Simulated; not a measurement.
ZrO2:
Space group P4₂/nmc, origin choice 1 (No. 137); a = 3.558 Å, b = 3.558 Å, c = 5.113 Å, α = 90.00°, β = 90.00°, γ = 90.00°

```tsv
atom	site	symmetry	x	y	z
Zr	2a	-4m2	0.0000	0.0000	0.0000
O	4d	2mm.	0.5000	0.0000	0.2066
```

Relaxed at zero pressure with LDA (plane waves, PAW).

Q: The volume is raised by 9 % and shape and atoms relax at that volume. What pressure results, and how do the axes share the change?

A: -13.7 GPa; a 2.1 %, b 2.1 %, c 4.5 %; the energy rises by 46 meV/atom.

Q: The gap sampled on the k-mesh is 3.99 eV before. And after?

A: 3.95 eV.

Q: Give the new structure.

A: 
Space group P4₂/nmc, origin choice 1 (No. 137); a = 3.6330 Å, b = 3.6330 Å, c = 5.3443 Å, α = 90.00°, β = 90.00°, γ = 90.00°

| atom | site | symmetry | x | y | z |
|---|---|---|---|---|---|
| Zr | 2a | -4m2 | 0.0000 | 0.0000 | 0.0000 |
| O | 4d | 2mm. | 0.5000 | 0.0000 | 0.1861 |

The phase is kept; no other phase was compared at this pressure.

Space group P4_2/nmc. This is a known high-temperature phase of the composition, computed here at zero temperature; only the starting structure is at zero pressure. Symmetry was held in the LDA relaxation; whether a distortion lowers the energy is not shown. No spin polarisation was allowed. Spin–orbit coupling is left out wherever it is not named.

Potentials: the earlier of the program's two PAW sets. The files were generated under PBE; for other functionals the program regenerates the frozen cores, and for LDA and PBEsol the local potential too.
